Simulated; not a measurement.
SiC:
```cif
data_C2Si2
_chemical_formula_sum 'Si2 C2'
_space_group_name_H-M_alt 'P63mc'
_space_group_IT_number 186
_space_group_name_Hall 'P 6c -2c'
_cell_length_a 3.07116
_cell_length_b 3.07116
_cell_length_c 5.03621
_cell_angle_alpha 90.000
_cell_angle_beta 90.000
_cell_angle_gamma 120.000
loop_
_atom_site_label
_atom_site_type_symbol
_atom_site_symmetry_multiplicity
_atom_site_Wyckoff_symbol
_atom_site_fract_x
_atom_site_fract_y
_atom_site_fract_z
_atom_site_occupancy
Si1 Si 2 b 0.66667 0.33333 0.00063 1
C1 C 2 b 0.33333 0.66667 0.12457 1
```

Relaxed at zero pressure with DFT-HSE06 with PAW potentials.

**Question.** The volume is raised by 9 % and shape and atoms relax at that volume. What pressure results, and how do the axes share the change?

**Answer.** -17.0 GPa; a 2.9 %, b 2.9 %, c 3.0 %; the energy rises by 53 meV/atom.

**Question.** Give the new structure.

**Answer.** 
Space group P6₃mc (No. 186); a = b = 3.1599 Å, c = 5.1856 Å, α = β = 90.00°, γ = 120.00°

```tsv
atom	site	symmetry	x	y	z
Si	2b	3m.	0.6667	0.3333	0.0007
C	2b	3m.	0.3333	0.6667	0.1245
```

The phase is kept; no other phase was compared at this pressure.

Space group P6_3mc (wurtzite). Symmetry was held in the HSE06 relaxation.

Potentials: the later of the program's two PAW sets.
